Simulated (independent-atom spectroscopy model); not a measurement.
**Data sheet for Ti₃Sn from an independent-atom model**

Density 6.108 g/cm³ (from a DFT-relaxed cell); formula mass 262 g/mol; mass fractions Ti 54.8 %, Sn 45.2 %.

**Electron mean free paths.** Computed with TPP-2M (inelastic) and free-atom Dirac partial waves (elastic, transport); the effective attenuation length for overlayers is L = λ(1 − 0.738 ω) with albedo ω = λ/(λ + λ_tr). The TPP-2M gap parameter is set to 0, which shortens the paths if the solid is an insulator. Both formulas are extrapolated above 2 keV.

TPP-2M valence count per formula unit: 16; free-electron plasmon energy 17.6 eV.

```csv
energy (eV),inelastic λ (nm),elastic (nm),transport (nm),albedo,attenuation length (nm)
100,0.516,0.267,0.593,0.465,0.339
173,0.648,0.327,0.897,0.419,0.447
500,1.25,0.545,2.40,0.342,0.931
1000,2.07,0.801,5.49,0.273,1.65
1400,2.68,0.975,8.56,0.238,2.21
1520,2.85,1.02,9.55,0.230,2.37
5000,7.48,2.20,53.5,0.123,6.80
10000,13.4,3.62,158,0.078,12.6
```

**X-ray optical constants.** Calculated from Henke scattering factors for independent atoms, n = 1 − δ + iβ; rough below about 100 eV and near edges. The attenuation length counts photoabsorption alone, and no critical angle is given where β exceeds 0.3 δ.

```csv
hν (eV),δ,β,attenuation length (μm),critical angle (°)
57.2,1.432e-01,1.203e-01,0.0143,–
211,1.123e-02,3.023e-03,0.155,8.59
277,6.440e-03,1.752e-03,0.203,6.50
1486.7,4.784e-04,1.085e-04,0.612,1.77
1740,3.506e-04,6.326e-05,0.896,1.52
1780,3.350e-04,5.848e-05,0.948,1.48
2293.2,2.006e-04,2.417e-05,1.78,1.15
4330,5.218e-05,7.497e-06,3.04,0.585
6403.8,2.695e-05,3.828e-06,4.03,0.421
22162.9,2.273e-06,3.514e-08,127,0.122
```

The total electron density is 1.63 per Å³.

**Electron-excited X-ray lines.** Line intensities are computed for a thin foil, without absorption or detector efficiency. Only a fixed set of main lines is modelled (Kα, Kβ; from Sc Lℓ, Lη, Lα, Lβ1-4,6,15, Lγ1-3; from Gd Mα and Mβ, which are rough), and Siegbahn partners within 80 eV are merged at their weighted mean. Lines under 0.5 % are left out.

Conditions: 200 keV beam, spectrum up to 40 keV.

| energy (keV) | assignment | relative intensity |
| --- | --- | --- |
| 0.395 | Ti Lℓ | 9.0 |
| 0.401 | Ti Lη | 3.2 |
| 0.452 | Ti Lα1,2 | 22.1 |
| 0.458 | Ti Lβ1 | 8.2 |
| 0.529 | Ti Lβ3,4 | 3.0 |
| 3.045 | Sn Lℓ | 1.2 |
| 3.443 | Sn Lα1,2 | 31.6 |
| 3.663 | Sn Lβ1 | 13.4 |
| 3.734 | Sn Lβ3,4 | 5.6 |
| 3.905 | Sn Lβ2,15 | 3.7 |
| 4.132 | Sn Lγ1 | 1.6 |
| 4.376 | Sn Lγ2,3 | 1.1 |
| 4.509 | Ti Kα1,2 | 100.0 |
| 4.932 | Ti Kβ1,3 | 13.0 |
| 25.044 | Sn Kα2 | 3.2 |
| 25.271 | Sn Kα1 | 6.0 |
| 28.471 | Sn Kβ1,3 | 1.7 |

**Photoelectron survey.** Simulated without chemical shifts from Dirac-Slater cross sections, dipole angular factors and TPP-2M paths; analyser transmission is flat. The TPP-2M gap parameter is set to 0, which shortens the paths if the solid is an insulator. At this photon energy non-dipole terms are ignored and TPP-2M is extrapolated. Listed are full shells bound by more than 14 eV, with kinetic energy above 150 eV and area above 1 % of the strongest (a doublet is listed only if both partners pass the cuts on binding and kinetic energy, and then whole if its stronger partner passes 1 %); Auger lines and the 2s levels of N, O and F are left out, and shallow levels are bands in real solids.

Conditions: photon energy 2984.3 eV, 54.7° between source and analyser.

```
binding energy (eV)  assignment  relative intensity
               23.9    Sn 4d5/2                10.6
               24.9    Sn 4d3/2                 7.5
               32.6       Ti 3p                16.1
               58.7       Ti 3s                16.0
               83.6       Sn 4p                31.9
              137.1       Sn 4s                11.0
              453.8    Ti 2p3/2                82.2
              460.2    Ti 2p1/2                42.8
              484.9    Sn 3d5/2                75.7
              493.2    Sn 3d3/2                53.1
              560.9       Ti 2s               100.0
              714.6    Sn 3p3/2                97.1
              756.5    Sn 3p1/2                50.5
              884.7       Sn 3s                40.2
```
